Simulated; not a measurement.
## CsCl-type RaSn

Level of theory: DFT, PBE, scalar-relativistic, no spin polarisation; plane waves to 600 eV with PAW datasets, 8×8×8 k-mesh, Gaussian smearing of 0.05 eV. The datasets are the program's generated set soft_2.

```
Ra Sn
1.0
     4.37182    0.00000    0.00000
     0.00000    4.37182    0.00000
     0.00000    0.00000    4.37182
Ra Sn
1 1
Direct
  0.00000 0.00000 0.00000
  0.50000 0.50000 0.50000
```

The structure was built from a prototype; whether the compound forms in it isn't claimed.

The cell above was scaled in volume, its shape and atoms being fixed by the lattice's symmetry. Energies are counted from the cell above.

```json
{"V (Å³/atom)": "39.481", "ΔE (meV/atom)": "10.82", "P from the stress (GPa)": "1.58"}
{"V (Å³/atom)": "40.108", "ΔE (meV/atom)": "5.56", "P from the stress (GPa)": "1.10"}
{"V (Å³/atom)": "40.943", "ΔE (meV/atom)": "1.34", "P from the stress (GPa)": "0.52"}
{"V (Å³/atom)": "41.779", "ΔE (meV/atom)": "0.00", "P from the stress (GPa)": "0.00"}
{"V (Å³/atom)": "42.614", "ΔE (meV/atom)": "1.25", "P from the stress (GPa)": "-0.47"}
{"V (Å³/atom)": "43.450", "ΔE (meV/atom)": "4.83", "P from the stress (GPa)": "-0.89"}
{"V (Å³/atom)": "44.703", "ΔE (meV/atom)": "14.06", "P from the stress (GPa)": "-1.45"}
{"V (Å³/atom)": "45.957", "ΔE (meV/atom)": "27.31", "P from the stress (GPa)": "-1.92"}
```

Task: Do the energies and the pressures agree? Compare −ΔE/ΔV between neighbouring points (1 meV/Å³ = 0.1602 GPa) with the mean of their pressures.

Result: 
```tsv
interval (Å³/atom)	−ΔE/ΔV (GPa)	mean P (GPa)
39.48 to 40.11	1.3	1.3
40.11 to 40.94	0.8	0.8
40.94 to 41.78	0.3	0.3
41.78 to 42.61	-0.2	-0.2
42.61 to 43.45	-0.7	-0.7
43.45 to 44.70	-1.2	-1.2
44.70 to 45.96	-1.7	-1.7
```
They differ by 0.01 GPa at most.

Task: What do the two routes give for V0, B0 and B0′?

Result: A third-order Birch–Murnaghan fit of the energies: V0 = 41.78 Å³/atom, B0 = 25 GPa, B0′ = 4.4. A polynomial of P in ln V, with B = −dP/d ln V at P = 0: V0 = 41.78 Å³/atom, B0 = 25 GPa, B0′ = 4.3.

B0·V0 = 24.8 GPa × 41.78 Å³ = 6.47 eV/atom sets the scale: near the minimum ΔE ≈ ½ B0 V0 x², with x = V/V0 − 1, and a pressure of 0.25 GPa squeezes the volume by about 1 %. At the ends of the curve: x = −5.5 % predicts 9.8 meV/atom and the run gives 10.8; x = +10.0 % predicts 32.4 meV/atom and the run gives 27.3. The curve is steeper than the parabola on the compressed side and flatter on the expanded side: the bulk modulus rises with pressure.

Spin–orbit coupling, which matters for such heavy elements, is left out. The run is a metal.

Time and hardware: 8 of the runs behind this (PBE single point; inputs of 2 atoms) took 4.2 to 17 s of wall time each (median 4.5 s), on 2 threads (processor not recorded). The program was a development build.
